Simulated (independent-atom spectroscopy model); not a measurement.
## Angle-resolved photoemission from 1.6 nm Fe on GaN

Calculated: angle-resolved photoelectron peak ratio of a uniform film on a substrate, with effective attenuation lengths from TPP-2M inelastic mean free paths (nominal band gaps) corrected for elastic scattering by the single-scattering albedo, Dirac-Hartree-Slater cross sections, magic-angle geometry in the dipole approximation. Angles are from the surface normal. Film Fe (7.49 g/cm³) on GaN (6.15 g/cm³), photon energy 5414.7 eV, peaks Fe 2s (film) and Ga 2s (substrate).

Attenuation lengths: 5.05 nm for the film peak in the film, 4.61 nm for the substrate peak in the film and 5.36 nm in the substrate.

The ratio is R = R∞·[1 − exp(−d/(L_f cos θ))]/exp(−d/(L_s cos θ)), with L_f and L_s the first two lengths and R∞ = 1.044 the ratio of the bulk signals, which holds the third.

```tsv
emission angle (°)	film/substrate ratio
0	0.401
10	0.408
20	0.432
30	0.477
40	0.556
45	0.616
50	0.697
55	0.811
```
